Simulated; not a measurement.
AlGaAs2:
```xyz
4
Lattice="4.0108 0.0000 0.0000 0.0000 4.0108 0.0000 0.0000 0.0000 5.6596" Properties=species:S:1:pos:R:3 pbc="T T T"
Ga     0.0000     0.0000     0.0000
As     2.0054     0.0000     1.4162
Al     2.0054     2.0054     2.8298
As     0.0000     2.0054     4.2433
```

x, y and z are the axes in which the lattice vectors are written.

Give the high-frequency dielectric tensor and the Born effective charge tensors of the independent atoms from DFPT, DFT-PBEsol with PAW potentials.


ε∞:
```
11.5  0.00  0.00
0.00  11.5  0.00
0.00  0.00  11.5
```
Z* of atom 1 (Ga), rows: field, columns: displacement, in e:
```
2.24  0.00  0.00
0.00  2.24  0.00
0.00  0.00  2.19
```
Z* of atom 2 (As), rows: field, columns: displacement, in e:
```
-2.17   0.00   0.00
 0.00  -2.07   0.00
 0.00   0.00  -2.17
```
Z* of atom 3 (Al), rows: field, columns: displacement, in e:
```
2.00  0.00  0.00
0.00  2.00  0.00
0.00  0.00  2.14
```

Space group P-4m2. The start of the workflow was typed in or built on a structure type; neither database checked (COD, Materials Project) lists it. Whether it is the stable phase at ambient conditions was not checked. The cell was relaxed with PBEsol under the symmetry of its start; whether a distortion lowers the energy is not shown. Spin–orbit coupling is left out wherever it is not named.

Potentials: the earlier of the program's two PAW sets. The files were generated under PBE; for other functionals the program regenerates the frozen cores, and for LDA and PBEsol the local potential too.
